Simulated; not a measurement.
SnSe (rock salt)

```xyz
2
Lattice="0.0000 2.9748 2.9748 2.9748 0.0000 2.9748 2.9748 2.9748 0.0000" Properties=species:S:1:pos:R:3 pbc="T T T"
Sn     0.0000     0.0000     0.0000
Se     2.9748     2.9748     2.9748
```

This relaxed cell (volume V₀) is scaled evenly in all directions, its shape held. Symmetry pins the atoms to their sites.

Method: PBEsol (plane waves to 420 eV, PAW, scalar-relativistic). k mesh 10×10×10 (Γ-centred), Fermi-Dirac smearing 0.05 eV. The energy includes the smearing's −TS. Compression counts positive. SnSe was relaxed with its symmetry unable to fall. This is one of several known forms of SnSe; the measured ambient cells at hand have space group No. 62. ΔE is measured from the relaxed starting cell.

```csv
V (Å³/atom),ΔE (meV/atom)
24.745,18.4
25.140,10.1
25.535,4.3
25.930,1.1
26.325,0.0
26.719,1.0
27.114,3.9
27.509,withheld
27.904,14.9
```

Q: Fit a third-order Birch-Murnaghan form (E₀, V₀, B₀, B₀′ free) to the given rows and predict ΔE at V = 27.509.

A: Least squares on the 8 given rows: ΔE = E₀ + (9V₀B₀/16)·y²·[2 + (B₀′ − 4)y], y = (V₀/V)^(2/3) − 1, with V₀ = 26.325 Å³/atom, B₀ = 55.81 GPa (160.2 GPa = 1 eV/Å³; the term in eV is multiplied by 1000), B₀′ = 4.23, E₀ = 0.00 meV/atom; root-mean-square residual 0.03 meV/atom. At 27.509 the fit gives 8.6 meV/atom; the calculation gives 8.6 meV/atom, the same to the digits shown. For the pressure the fit gives -2.24 GPa against the computed -2.23 GPa.

(A scan under strain: stresses follow from slopes of the energy per volume, elastic moduli from its curvatures.)
